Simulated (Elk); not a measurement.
## Polar Kerr spectrum of RbMnSe2 (I-4m2)

```
Rb Mn Se
1.0
    -2.02179    2.02179    7.06708
     2.02179   -2.02179    7.06708
     2.02179    2.02179   -7.06708
Rb Mn Se
1 1 2
Direct
  0.00000 0.00000 0.00000
  0.25000 0.75000 0.50000
  0.65258 0.65258 0.00000
  0.34742 0.34742 0.00000
```

The geometry is a structure from the Materials Project, held fixed and not relaxed.

Settings: LDA, 9×9×9 k mesh, Fermi–Dirac smearing of 0.05 eV. Elk is version 11.2.3 with local patches, all-electron APW+lo. Site moments are integrated in spheres about the atoms. Seed fields start moments on Mn2↑.

Spin–orbit coupling is on, with moments along z. The ground state is converged again, to looser thresholds, on a 13×13×13 mesh, where the moments are read and the optical conductivity of independent particles is summed with a Lorentzian width of 0.2 eV and a Drude term of the same width. θ + iε = −σxy/(σxx √(1 + 4πiσxx/ω)) for light along z, polarised along x, and the spin magnetisation along +z, which has the majority spins' angular momentum along −z.

| ħω (eV) | rotation θ (°) | ellipticity ε (°) | Re σxx (10¹⁵ s⁻¹) | ω Im σxy (10³⁰ s⁻²) |
| --- | --- | --- | --- | --- |
| 0.50 | +0.150 | -0.120 | 1.21 | -0.025 |
| 0.80 | +0.340 | +0.028 | 0.69 | -0.021 |
| 1.10 | +0.438 | +0.443 | 0.49 | -0.017 |
| 1.40 | -0.059 | +0.487 | 0.49 | -0.021 |
| 1.70 | -0.161 | +0.537 | 0.81 | -0.070 |
| 2.00 | -0.490 | +0.560 | 1.24 | -0.124 |
| 2.29 | -0.650 | +0.470 | 1.43 | -0.116 |
| 2.59 | -1.284 | -0.179 | 1.41 | +0.071 |
| 2.89 | -0.728 | -0.787 | 1.51 | +0.238 |
| 3.19 | -0.033 | -1.058 | 1.58 | +0.344 |
| 3.49 | +0.991 | +0.227 | 1.47 | -0.072 |
| 3.79 | -0.722 | +0.489 | 1.46 | -0.223 |
| 4.09 | -0.736 | -0.447 | 1.65 | +0.111 |
| 4.39 | -0.379 | -0.705 | 2.16 | +0.447 |
| 4.69 | -0.070 | -0.751 | 2.45 | +0.578 |
| 4.99 | +0.074 | -0.660 | 2.50 | +0.512 |
| 5.29 | +0.284 | -0.645 | 2.64 | +0.509 |
| 5.59 | +0.389 | -0.381 | 2.84 | +0.276 |
| 5.89 | +0.278 | -0.395 | 2.96 | +0.291 |
| 6.19 | +0.482 | -0.298 | 3.02 | +0.135 |
| 6.49 | +0.381 | -0.208 | 3.34 | +0.032 |
| 6.78 | +0.468 | -0.201 | 3.35 | -0.085 |

**Question.** What spin and orbital moments go with this spectrum?

**Answer.** Site moments (μB): Rb1 0.01, Mn2 3.56, Se3 -0.03, Se4 -0.03. Cell moment 4.00 μB. Orbital moments in the spheres (μB, signed like the spin moments): Rb1 0.000, Mn2 +0.043, Se3 -0.008, Se4 -0.008.

Elk makes no search for lower states. An unnamed-code run of the same cell ends with similar spin moments, but no second code checked the orbital moments or the optical spectrum, which moves with the basis, the empty states and the mesh. These are results for the start and cell typed. The real compound can order otherwise, in a larger cell, or not at all, since semilocal functionals without spin fluctuations often overstate magnetism; near a collapse of the moment, mesh and smearing move it by tens of per cent.

Time and hardware: the Elk run behind this (4 atoms in its input, 3 SCF iterations) took 47 min on 2 threads of Arm Neoverse V2. Command: `OMP_NUM_THREADS=2 elk`. The host was shared with other jobs, which can slow a run.
